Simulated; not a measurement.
## Which starts lead to the lowest CsYb₃Ta₂W cell?

These are results of DFT PBE, scalar-relativistic, plane waves, PAW, not measurements. Each cell gets a short relaxation within its symmetry: 420 eV, a coarse mesh through Γ, smearing of 0.2 eV, at most 16 steps to 0.08 eV/Å and 0.8 GPa. No spin polarisation. Energies are free energies per atom, good to about 0.1 eV/atom between metallic cells, end volumes are rough, and groups of ends are read at 0.1 Å.

The candidates are structure types from databases with the species swapped and random cells on Wyckoff sites, with guessed sizes.

| # | made from | sites | V start (Å³/atom) |
| --- | --- | --- | --- |
| 1 | random sites (P4/mmm) | Cs 1c; Yb 2e, 1b; Ta 2f; W 1a | 30.0 |
| 2 | random sites (P-6m2) | Cs 1a; Yb 3k; Ta 2i; W 1c | 25.4 |
| 3 | random sites (P-6m2) | Cs 1a; Yb 1d, 2i; Ta 1c, 1e; W 1f | 25.9 |
| 4 | random sites (P-62m) | Cs 1b; Yb 3f; Ta 2c; W 1a | 23.7 |
| 5 | random sites (R-3m) | Cs 3a; Yb 9e; Ta 6c; W 3b | 29.8 |
| 6 | random sites (P6/mmm) | Cs 1b; Yb 3g; Ta 2e; W 1a | 27.9 |
| 7 | random sites (P-3m1) | Cs 1b; Yb 3f; Ta 2d; W 1a | 26.8 |
| 8 | random sites (P-62m) | Cs 1b; Yb 3f; Ta 2d; W 1a | 27.1 |
| 9 | random sites (P6/mmm) | Cs 1a; Yb 3g; Ta 2c; W 1b | 25.1 |
| 10 | random sites (P-6m2) | Cs 1e; Yb 3k; Ta 1c, 1b; W 1a | 28.2 |
| 11 | random sites (P-6m2) | Cs 1b; Yb 3j; Ta 1d, 1e; W 1c | 25.7 |
| 12 | random sites (R-3m) | Cs 3a; Yb 9d; Ta 6c; W 3b | 29.4 |
| 13 | random sites (P-6m2) | Cs 1e; Yb 3j; Ta 2g; W 1d | 25.8 |
| 14 | random sites (P4/mmm) | Cs 1a; Yb 2g, 1c; Ta 2e; W 1d | 28.5 |
| 15 | random sites (Cmmm) | Cs 2b; Yb 4e, 2a; Ta 4j; W 2d | 25.3 |
| 16 | random sites (P6/mmm) | Cs 1a; Yb 3f; Ta 2d; W 1b | 29.3 |
| 17 | random sites (P6/mmm) | Cs 1b; Yb 3g; Ta 2c; W 1a | 27.5 |
| 18 | random sites (P6/mmm) | Cs 1a; Yb 3g; Ta 2e; W 1b | 29.1 |
| 19 | random sites (Cmmm) | Cs 2b; Yb 4f, 2c; Ta 4k; W 2d | 25.4 |
| 20 | random sites (Cmmm) | Cs 2c; Yb 4e, 2a; Ta 4l; W 2d | 28.9 |
| 21 | random sites (P-6m2) | Cs 1a; Yb 1d, 2h; Ta 1b, 1c; W 1f | 25.5 |
| 22 | random sites (P-6m2) | Cs 1b; Yb 3k; Ta 2h; W 1c | 30.5 |
| 23 | InCo3SnS2 cell (R-3m) | Cs 3b; Yb 9e; Ta 6c; W 3a | 20.9 |
| 24 | random sites (P-6m2) | Cs 1b; Yb 2h, 1f; Ta 1a, 1e; W 1d | 29.8 |
| 25 | random sites (Immm) | Cs 2c; Yb 4j, 2a; Ta 4h; W 2d | 25.9 |
| 26 | random sites (P-6m2) | Cs 1f; Yb 1d, 1e, 1c; Ta 2i; W 1b | 28.4 |

Problem. Rank the ends, and say which starts fall together.

Solution. The lowest end has space group R-3m (No. 166) and 26.5 Å³/atom; candidates 12 and 23 both fall into it. 1 other end lies within 0.1 eV/atom of it, so the top isn't resolved yet.

| # | E start (eV/atom) | E end (eV/atom) | end group | V end (Å³/atom) | finished | same end as |
| --- | --- | --- | --- | --- | --- | --- |
| 23 | 1.37 | 0.00 | R-3m | 26.5 | yes | - |
| 14 | 0.72 | 0.01 | P4/mmm | 39.2 | yes | - |
| 12 | 1.34 | 0.01 | R-3m | 26.7 | yes | 23 |
| 19 | 1.15 | 0.13 | Cmmm | 38.4 | yes | - |
| 24 | 0.25 | 0.14 | P-6m2 | 28.2 | yes | - |
| 10 | 1.46 | 0.27 | P-6m2 | 25.6 | yes | - |
| 9 | 0.34 | 0.34 | P6/mmm | 25.1 | yes | - |
| 5 | 1.09 | 0.34 | R-3m | 22.9 | yes | - |
| 2 | 4.14 | 0.34 | P-6m2 | 23.3 | stopped early | - |
| 8 | 0.85 | 0.34 | P6/mmm | 25.1 | yes | 9 |
| 1 | 0.45 | 0.40 | P4/mmm | 28.3 | yes | - |
| 16 | 0.62 | 0.41 | P6/mmm | 23.0 | yes | - |
| 17 | 0.54 | 0.41 | P6/mmm | 22.9 | yes | 16 |
| 7 | 0.98 | 0.41 | P6/mmm | 22.9 | yes | 16 |
| 13 | 1.50 | 0.41 | P-6m2 | 40.8 | yes | - |
| 15 | 0.55 | 0.43 | Cmmm | 26.3 | yes | - |
| 18 | 5.16 | 0.48 | P6/mmm | 59.2 | yes | - |
| 21 | 1.40 | 0.53 | P-6m2 | 34.3 | yes | - |
| 3 | 1.90 | 0.53 | P-6m2 | 35.5 | yes | - |
| 25 | 2.55 | 0.57 | Immm | 35.5 | yes | - |
| 20 | 2.20 | 1.01 | Cmmm | 35.9 | stopped early | - |
| 22 | 4.68 | 1.05 | P-6m2 | 46.3 | stopped early | - |
| 11 | 1.49 | 1.09 | P-6m2 | 32.9 | yes | - |
| 26 | 1.82 | 1.58 | P-6m2 | 33.6 | yes | - |
| 6 | 4.84 | 1.58 | P6/mmm | 69.2 | yes | - |
| 4 | 4.51 | 1.79 | P-62m | 54.1 | yes | - |

Energies count from the lowest end; groups are read at 0.1 Å. Cells stopped early, at the step cap or the time limit, are upper bounds. Ends are matched loosely, so a merged end can be a slightly distorted copy, and ends listed apart can be strained forms of one structure.

These runs have no spin–orbit coupling, which can matter for Ta and W. A magnetic state wasn't ruled out in cells without spin, among them R-3m, P4/mmm, Cmmm, P-6m2. The 4f shell of Yb is treated without a Hubbard U. The runs shown took about 43 CPU minutes on Intel(R) Xeon(R) Gold 6455B (Sapphire Rapids), a shared host. Some structure types and database cells were kept out of the candidates from the start, so a known form may be missing.
